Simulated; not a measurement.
Zr (bcc (W type)), relaxed with LDA (plane waves, PAW): a = b = c = 3.482 Å, α = β = γ = 90.00°.

```
Item                  Value
--------------------  -----
B₀ by P(V) fit (GPa)   96.5
```

Problem. The same phase is relaxed and computed with PBEsol in the same code. What are the cell and these values now?

Solution. a = 3.521 Å, b = 3.521 Å, c = 3.521 Å, α = 90.00°, β = 90.00°, γ = 90.00°.

- B₀ by P(V) fit (GPa) = 91.9

Not the usual ambient phase: Zr, bcc (W type). Unstable at this level: Zr, bcc (W type) with LDA; Zr, bcc (W type) with PBEsol. All cells were relaxed under the symmetry of their starts (and spin orders); stability against distortions was not tested throughout. Rows with no word on spin ran without spin polarisation. Scalar-relativistic: spin–orbit coupling is off unless named, which matters more the heavier the elements.

Potentials: the earlier of the program's two PAW sets. The files were generated under PBE; for other functionals the program regenerates the frozen cores, and for LDA and PBEsol the local potential too.

The program is a plane-wave DFT code.
